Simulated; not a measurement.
# Cs2VH6 and its competing phases

The calculation used an electronic-structure code, DFT PBE, scalar-relativistic, plane waves, PAW. All cells share a 420 eV cutoff and Γ-centred k meshes spaced at most about 0.3 Å⁻¹ (about 0.25 or finer for metals, 2π included). Spin is collinear in cells that carry moments; the others ran without spin or lost their moments.

Energies over the elements count from the elements' standard structures at the same level (H₂ as a molecule), with no fitted energy shifts.

These are static total energies at zero pressure. With hydrogen, zero-point motion can shift formation energies by some tens of meV/atom. The magnetic state reached may not be the lowest.

The competitors are the elements and 4 reference phases of this chemical system (from databases or known types: CsH, V2H, VH, VH2), relaxed at the same level; other known phases may be missing.

The candidate was reached from: Na2H6Pt type (Fm-3m).

Space group Fm-3m (No. 225). a = 9.207 Å, b = 9.207 Å, c = 9.207 Å, α = 90.00°, β = 90.00°, γ = 90.00°
```json
{"atom": "Cs", "site": "8c", "symmetry": "-43m", "x": "0.2500", "y": "0.2500", "z": "0.7500"}
{"atom": "V", "site": "4a", "symmetry": "m-3m", "x": "0.0000", "y": "0.0000", "z": "0.0000"}
{"atom": "H", "site": "24e", "symmetry": "4m.m", "x": "0.0000", "y": "0.0000", "z": "0.8089"}
```

Task: Is it stable, and against what?

Result: Not stable. Its formation energy is 0.094 eV/atom. The lowest competing mixture at this composition is this:

| phase | space group | source | share of atoms | ΔE_f (eV/atom) |
| --- | --- | --- | --- | --- |
| H₂ gas | - | element | 0.2222 | 0.000 |
| CsH | Fm-3m (No. 225) | textbook type | 0.4444 | -0.161 |
| VH2 | Fm-3m (No. 225) | Materials Project | 0.3333 | -0.210 |

The mixture lies at -0.142 eV/atom, and the candidate lies 0.24 eV/atom above it. The candidate matches no cell in the subsets of the Crystallography Open Database and the Materials Project at hand. Such a cell could exist only far from equilibrium. It carries parallel moments up to 0.7 μB.
